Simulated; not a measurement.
A starting guess for AlZnInO$_{4}$:

```xyz
7
Lattice="1.6372 0.9452 8.6357 -1.6372 0.9452 8.6357 0.0000 -1.8905 8.6357" Properties=species:S:1:pos:R:3 pbc="T T T"
In     0.0000     0.0000     0.0000
Al     0.0000     0.0000     5.6244
Zn     0.0000     0.0000    20.2827
O      0.0000     0.0000     3.3213
O      0.0000     0.0000    22.5858
O      0.0000     0.0000     7.5856
O      0.0000     0.0000    18.3215
```

### Question
What pressure and largest force component does plane-wave PAW PBEsol find here?

### Answer
-1.1 GPa and 3.09 eV/Å.

### Question
Cell and atoms are relaxed under the start's symmetry. What changes?

### Answer
The volume shrinks by 2.2 % and the energy changes by -136 meV/atom; space group R3m. Structure at the end of this first relaxation, on a coarse k-mesh:
```xyz
7
Lattice="1.6282 0.9400 8.5385 -1.6282 0.9400 8.5385 0.0000 -1.8801 8.5385" Properties=species:S:1:pos:R:3 pbc="T T T"
In     0.0000     0.0000    -0.1101
Al     0.0000     0.0000     5.4510
Zn     0.0000     0.0000    20.0220
O      0.0000     0.0000     3.5649
O      0.0000     0.0000    22.5290
O      0.0000     0.0000     7.3302
O      0.0000     0.0000    18.0599
```

A made-up cell: these elements were put on the sites of a structure type; neither database checked (COD, Materials Project) lists it. Its standing as an ambient phase is unchecked. The cell was relaxed with PBEsol under the symmetry of its start; its stability against distortions is not shown here.

Potentials: the earlier of the program's two PAW sets. The files were generated under PBE; for other functionals the program regenerates the frozen cores, and for LDA and PBEsol the local potential too.
